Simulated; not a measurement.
Co₂N, first-principles data

Co$_{2}$N:
```
CELL_PARAMETERS angstrom
      2.76256     0.00000     0.00000
     -1.38128     2.39245     0.00000
      0.00000     0.00000     4.06443
ATOMIC_POSITIONS crystal
  N  0.00000 0.00000 0.00000
  Co 0.33333 0.66667 0.24235
  Co 0.66667 0.33333 0.75765
```

Space group P-3m1 (No. 164), anti-CdI2 type; conventional cell a = b = 2.763 Å, c = 4.064 Å, α = β = 90.00°, γ = 120.00°.

Method: the unnamed program at the PBEsol level (PAW). Structure relaxed to zero pressure with the same functional. Other levels are named where they apply.

**Cell and energy**

```yaml
volume_per_atom: 8.95 Å³
density: 8.15 g/cm³
Formation energy from the elements (no fitted shifts): 121 meV/atom
```

**Electronic structure**

```yaml
electronic_character: metallic (no gap)
Density of states at the Fermi level: 1.1 states/eV per atom (mean over ±0.08 eV)
```

**Magnetism**

```yaml
magnetic_order: non-magnetic (starting moments vanished)
```

**Mechanics**

```yaml
Bulk modulus (Birch–Murnaghan fit): 208 GPa
Pressure derivative B′: 4.1
```

**Phonons**

```yaml
highest_zone_centre_frequency: 465 cm⁻¹
zone_centre_stability: no imaginary mode at Γ
```

The cell is a constructed one: a structure type filled with these elements; neither database checked (COD, Materials Project) lists it. COD files the formula under space group No. 58. Whether it is the stable phase at ambient conditions was not checked. The cell was relaxed with PBEsol under the symmetry of its start. The workflow began spin-polarised and lost its moments. As this level gives no gap, phonon frequencies hold no LO–TO term and depend on the k-mesh and smearing (Fermi–Dirac, 0.1 eV here). The references are the lowest solids computed at this level, not always the standard phases (solids in place of the gases).

Potentials: the earlier of the program's two PAW sets. The files were generated under PBE; for other functionals the program regenerates the frozen cores, and for LDA and PBEsol the local potential too.
